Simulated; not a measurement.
Consider the following.

CuI:
Space group P4/nmm, origin choice 1 (No. 129); a = b = 3.958 Å, c = 6.180 Å, α = β = γ = 90.00°

| atom | site | symmetry | x | y | z |
|---|---|---|---|---|---|
| Cu | 2b | -4m2 | 0.5000 | 0.5000 | 0.5000 |
| I | 2c | 4mm | 0.5000 | 0.0000 | 0.2290 |

This is the LDA-relaxed structure.

**Question.** All from plane-wave PAW LDA, unless another level is named. Predict the static dielectric constant ε0 (ions relaxed, cell fixed).

**Answer.** 8.87 (xx = yy), 6.87 (zz).

**Question.** And the Born charges (a third of the trace)?

**Answer.** Cu +0.93, I -0.93 e.

**Question.** Predict the electronic dielectric constant ε∞ (DFPT).

**Answer.** 6.79 (xx = yy), 6.29 (zz).

A made-up cell: these elements were put on the sites of a structure type; the Crystallography Open Database copy checked does not list it. It is not the phase usual at ambient conditions (space group No. 216). Symmetry was held in the LDA relaxation; phonons on a q-mesh show weakly imaginary modes. No spin polarisation was allowed. A crystal of weakly bound layers computed without a dispersion correction: the cell and the soft elastic constants depend strongly on that. Scalar-relativistic: spin–orbit coupling is off unless named, which matters more the heavier the elements.

Potentials: the later of the program's two PAW sets.
